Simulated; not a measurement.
A geometry of TiCo away from equilibrium: the start of the relaxation of a generated trial cell of TiCo in the AFLOW prototype AB_cP8_198_a_a (B20, as in FeSi). Level of theory: PBE (plane waves to 420 eV, PAW, scalar-relativistic). Γ-centred k-mesh 7×7×7 on the run's cell (coarser than for final values), Fermi–Dirac smearing 0.05 eV.

```xyz
8
Lattice="4.7402 0.0000 0.0000 0.0000 4.7402 0.0000 0.0000 0.0000 4.7402" Properties=species:S:1:pos:R:3:forces:R:3 pbc="T T T" free_energy=-30504.678 pressure_GPa=4.0
Ti     0.6471     0.6471     0.6471    0.4754    0.4754    0.4754
Ti     3.0172     1.7230     4.0930    0.4754   -0.4754   -0.4754
Ti     4.0930     3.0172     1.7230   -0.4754    0.4754   -0.4754
Ti     1.7230     4.0930     3.0172   -0.4754   -0.4754    0.4754
Co     3.9931     3.9931     3.9931   -0.0874   -0.0874   -0.0874
Co     1.6230     3.1171     0.7470   -0.0874    0.0874    0.0874
Co     0.7470     1.6230     3.1171    0.0874   -0.0874    0.0874
Co     3.1171     0.7470     1.6230    0.0874    0.0874   -0.0874
```

Positions in Å, forces in eV/Å, free energy of the cell in eV (comparable only within this code, potentials and settings). Largest force: 0.82 eV/Å, on Ti1, Ti2, Ti3, Ti4 (atoms numbered as listed); the geometry lies 0.06 eV/atom above the end of its relaxation.

Spin-polarised start, with parallel moments on Co.

No spin polarisation in the result: the starting moments vanished. A magnetic state may lie lower.

The run could not lose the symmetry of its start, so the end can be a saddle point.

The end of the path is a generated cell of TiCo: the first start was made by placing the elements on the sites of a structure type, and the end was not matched to a known phase here, so it may be hypothetical. Known forms of TiCo include space group No. 221.
